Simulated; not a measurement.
AlOs (CsCl type)

```yaml
crystal:
  lattice:
    - [5.94593, 0.00000, 0.00000]
    - [2.97296, 2.97296, 0.00000]
    - [0.00000, 0.00000, 2.97296]
  atoms:
    - { symbol: Al, position: [0.00000, 0.00000, 0.00000] }
    - { symbol: Al, position: [0.50000, 0.00000, 0.00000] }
    - { symbol: Os, position: [0.00000, 0.50000, 0.50000] }
    - { symbol: Os, position: [0.50000, 0.50000, 0.50000] }
```

A phonon eigenvector at M = (0.5, 0.5, 0.0) is frozen into this cell: atom i moves by Q times the vector below, so Q is the largest atomic displacement, in Å. The cell is held. (q is in reciprocal vectors of the primitive cell; the cell shown is doubled to hold the pattern.)

| atom | x | y | z |
|---|---|---|---|
| Os3 | 0.000 | 0.000 | -1.000 |
| Os4 | 0.000 | 0.000 | 1.000 |

Atoms not listed stay in place.

These are LDA (plane waves to 420 eV, PAW, scalar-relativistic) values and carry that method's errors. k mesh 16×16×16 (Γ-centred), Fermi-Dirac smearing 0.05 eV. The energy includes the smearing's −TS. With partly filled bands, energies and forces of such displacements shift with the k mesh and the smearing. AlOs is run without spin polarisation. AlOs was relaxed with its symmetry unable to fall. Spin-orbit coupling is left out, though Os is heavy. This structure of AlOs comes from the Materials Project and wasn't matched to a measured cell, so whether it has been observed is unchecked. The zero of ΔE is the undisplaced structure. The last digit holds for this mesh only.

```json
[
 {"Q (Å)": "-0.2800", "ΔE (meV/cell)": "1254.8"},
 {"Q (Å)": "-0.2333", "ΔE (meV/cell)": "926.2"},
 {"Q (Å)": "-0.1867", "ΔE (meV/cell)": "629.6"},
 {"Q (Å)": "-0.1400", "ΔE (meV/cell)": "372.1"},
 {"Q (Å)": "-0.0933", "ΔE (meV/cell)": "withheld"},
 {"Q (Å)": "-0.0467", "ΔE (meV/cell)": "43.2"},
 {"Q (Å)": "0.0000", "ΔE (meV/cell)": "0.0"},
 {"Q (Å)": "0.0467", "ΔE (meV/cell)": "43.2"},
 {"Q (Å)": "0.0933", "ΔE (meV/cell)": "withheld"},
 {"Q (Å)": "0.1400", "ΔE (meV/cell)": "372.1"},
 {"Q (Å)": "0.1867", "ΔE (meV/cell)": "629.6"},
 {"Q (Å)": "0.2333", "ΔE (meV/cell)": "926.2"},
 {"Q (Å)": "0.2800", "ΔE (meV/cell)": "1254.8"}
]
```

### Question
Fit an even polynomial form (powers 2, 4, 6) to the given rows and predict ΔE at Q = 0.0933.

### Answer
Least squares on the 11 given rows: ΔE = (20350)·Q² + (-74180)·Q⁴ + (239400)·Q⁶, in meV/cell with Q in Å; root-mean-square residual 0.39 meV/cell. At 0.0933 the fit gives 171.7 meV/cell; the calculation gives 170.1 meV/cell, so the interpolation is off by 1.6 (+0.9 %). The quadratic term alone would give 177.1 meV/cell.

(A displaced cell: forces are minus the slopes of the energy, force constants its curvatures, and phonons follow from these.)
